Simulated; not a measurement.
When phonons scatter at every half wavelength, the thermal conductivity falls to a floor that sound speeds and atom density alone fix.

The yardstick is α-quartz SiO2. High-temperature limit of the Cahill–Pohl model. A layer 20 nm thick carries 2 GW/m².

Where the numbers come from: v_l, v_t, Young's modulus: r²SCAN, elastic tensor, Hill average; volume per atom: r²SCAN, relaxed cell; gap: r²SCAN.

Runs started from generated or typed cells of the structure named: ZnSe; AlN; 4H-SiC; SnO2; BN; TiO2. No claim is made that these are known or stable phases: ZnS (R3m, hR6). Over 15 meV/atom above the lowest phase of their formula at hand: BN (79 meV/atom, r²SCAN). Spin–orbit coupling is left out unless named; in separate runs it moves the gap by ZnSe −0.12 eV (r²SCAN); it moves the gap of SrO, SnO2 by under 0.05 eV.

| crystal | v_l (km/s) | v_t (km/s) | V (Å³/atom) | Young's modulus (GPa) | E_g (eV) |
|---|---|---|---|---|---|
| KZnF3 (cubic perovskite) | 5.83 | 3.14 | 13.25 | 103 | 4.64 |
| ZnS (R3m, hR6) | 5.51 | 2.93 | 19.58 | 92.3 | 2.75 |
| ZnSe (zinc blende) | 4.47 | 2.39 | 22.73 | 78.3 | 1.87 |
| AlN (wurtzite) | 10.89 | 6.37 | 10.40 | 329 | 4.88 |
| 4H-SiC | 12.43 | 7.92 | 10.33 | 468 | 2.60 |
| SrO (rock salt) | 5.88 | 3.46 | 17.17 | 148 | 3.80 |
| SnO2 (rutile) | 7.00 | 3.77 | 12.09 | 255 | 1.77 |
| BN (wurtzite) | 16.33 | 10.76 | 5.90 | 903 | 5.75 |
| TiO2 (Pbca) | 9.03 | 4.67 | 10.72 | 237 | 2.74 |
| NaF (rock salt) | 5.95 | 3.51 | 12.12 | 87.3 | 7.28 |
| α-quartz SiO2, reference | 6.07 | 4.09 | 12.62 | 95.7 | 6.60 |
| ZnF2 (rutile) | 5.82 | 2.76 | 11.53 | 102 | 4.28 |

Definitions used: κ_min = k_B n^(2/3)(v_l + 2v_t)/2.48 = 0.5567 (v_l + 2v_t)/V^(2/3); drop = flux × thickness/κ_min; relative value = κ_min/κ_min,ref.

Question: Compute κ_min, temperature drop and relative κ_min for ZnSe, showing the steps.

Answer: 
1. κ_min = 0.5567 × (4.47 + 2 × 2.39)/22.73^(2/3) = 0.642 W/(m·K)
2. temperature drop: 2 GW/m² × 20 nm/0.642 = 62 K
3. relative κ_min: 0.642/1.464 = 0.44

Question: Put the candidates in order of relative κ_min, lowest first.

Answer: The same steps for every row:

| crystal | κ_min (W/(m·K)) | temperature drop (K) | κ_min (relative) |
|---|---|---|---|
| KZnF3 (cubic perovskite) | 1.204 | 33 | 0.82 |
| ZnS (R3m, hR6) | 0.871 | 46 | 0.59 |
| ZnSe (zinc blende) | 0.642 | 62 | 0.44 |
| AlN (wurtzite) | 2.761 | 14 | 1.89 |
| 4H-SiC | 3.318 | 12 | 2.27 |
| SrO (rock salt) | 1.071 | 37 | 0.73 |
| SnO2 (rutile) | 1.537 | 26 | 1.05 |
| BN (wurtzite) | 6.453 | 6.2 | 4.41 |
| TiO2 (Pbca) | 2.103 | 19 | 1.44 |
| NaF (rock salt) | 1.368 | 29 | 0.93 |
| α-quartz SiO2, reference | 1.464 | 27 | 1.00 |
| ZnF2 (rutile) | 1.237 | 32 | 0.84 |

By relative κ_min (lowest first): ZnSe (0.44 ± 0.0098), ZnS (R3m, hR6) (0.59 ± 0.013), SrO (0.73 ± 0.016), KZnF3 (0.82 ± 0.018) ≈ ZnF2 (0.84 ± 0.019), NaF (0.93 ± 0.021), α-quartz SiO2 (1.00 ± 0.022), SnO2 (1.05 ± 0.023), TiO2 (1.44 ± 0.032), AlN (1.89 ± 0.042), 4H-SiC (2.27 ± 0.051), BN (4.41 ± 0.099). The ± follows from allowances picked for this note (v_l 3 %, v_t 3 %, volume per atom 1 %), carried to first order and added in quadrature, each row's own inputs moving alone; ≈ joins neighbours closer than their two ± added in quadrature. 6 of the 11 others clearly beat the reference on this figure.

Question: How does κ_min go with Young's modulus in this set, and what is the usual reason?

Answer: κ_min rises with Young's modulus in these rows (rank correlation 0.83 over 12 rows). The usual reason: stiff bonds mean fast sound.

κ_min estimates the floor for disordered forms near or above the Debye temperature; it is no prediction for the crystal, which as a rule conducts more, and far more where bonds are stiff. Only crystals with gaps over 1.2 eV at this level were drawn, so that electrons carry little heat when undoped. Where several phases of a formula are at hand, those over 0.1 eV/atom above the lowest were not drawn (by r²SCAN where it compared them, else by the largest value; a layered or molecular lowest phase counts only with a dispersion term); other phases could lie lower still. Crystals of Pb, Bi, Tl or Hg, those whose gap spin–orbit coupling moves by over 0.3 eV, and those of Te, I or Sb with no such test at hand were not drawn. Rows were sampled with a lean to familiar crystals, related or not, whatever their agreement with measurement; tables with many equal figures were not kept. Limits of the draw: no hydrogen; for moduli and speeds, an anisotropy index under 2.5, no layered crystals; no unfamiliar magnets, and cubic perovskites only if shown or known to be stable. As a rule kept out of such tables: 4f compounds, open-shell compounds run without a Hubbard term, cells found unstable in the tests at hand, cells close to a higher symmetry, and runs set to a pressure or over 12 % in volume from the crystal's fullest run.
